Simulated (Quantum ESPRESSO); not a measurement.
# Band energies of CdCl2 monolayer at -1.5 % biaxial strain

```xyz
3
Lattice="3.7584 0.0000 0.0000 -1.8792 3.2549 0.0000 0.0000 0.0000 15.9000" Properties=species:S:1:pos:R:3 pbc="T T T"
Cl     1.8792     1.0850     1.4611
Cl     0.0000     2.1699    -1.4611
Cd     0.0000     0.0000     0.0000
```

norm-conserving PBEsol (Quantum ESPRESSO, 102 Ry, no spin-orbit coupling); path ΓMKΓ; energies in eV from the valence-band maximum.

| k (1/Å) | point | band 13 | band 14 | band 15 | band 16 | band 17 | band 18 | band 19 | band 20 |
|---|---|---|---|---|---|---|---|---|---|
| 0.00 | Γ | -0.87 | -0.62 | -0.62 | 0.00 | 0.00 | 4.02 | 6.14 | 8.17 |
| 0.11 |  | -0.85 | -0.71 | -0.65 | -0.08 | -0.01 | 4.12 | 6.26 | 8.20 |
| 0.32 |  | -1.24 | -0.83 | -0.78 | -0.55 | -0.05 | 4.68 | 6.99 | 8.05 |
| 0.54 |  | -1.94 | -1.20 | -1.12 | -0.48 | -0.09 | 5.07 | 7.06 | 8.59 |
| 0.75 |  | -2.59 | -1.43 | -1.39 | -0.32 | -0.11 | 4.94 | 6.92 | 9.00 |
| 0.97 | M | -2.87 | -1.50 | -1.48 | -0.26 | -0.11 | 4.81 | 6.87 | 9.10 |
| 1.19 |  | -2.73 | -1.75 | -1.51 | -0.32 | -0.26 | 5.05 | 7.31 | 9.02 |
| 1.41 |  | -2.37 | -2.12 | -1.81 | -0.46 | -0.34 | 5.37 | 8.10 | 8.48 |
| 1.52 | K | -2.21 | -2.21 | -1.95 | -0.41 | -0.41 | 5.41 | 8.31 | 8.31 |
| 1.62 |  | -2.28 | -2.20 | -1.82 | -0.47 | -0.33 | 5.39 | 8.22 | 8.37 |
| 1.83 |  | -2.32 | -2.00 | -1.38 | -0.56 | -0.24 | 5.33 | 8.02 | 8.30 |
| 2.03 |  | -1.94 | -1.71 | -1.01 | -0.46 | -0.29 | 5.26 | 7.78 | 8.14 |
| 2.23 |  | -1.34 | -1.28 | -0.79 | -0.40 | -0.23 | 4.93 | 7.45 | 7.85 |
| 2.43 |  | -0.88 | -0.83 | -0.73 | -0.24 | -0.05 | 4.34 | 6.55 | 8.25 |
| 2.64 | Γ | -0.87 | -0.62 | -0.62 | 0.00 | 0.00 | 4.02 | 6.14 | 8.17 |

The PBEsol gap is direct, 4.02 eV at Γ. The valence-band maximum lies 7.86 eV below the vacuum level.

Spin-orbit splittings are left out.

Geometry strained from the cell relaxed with PBEsol, atoms relaxed again.

This is a model layer cut from the bulk structure; whether it is stable on its own was not checked.
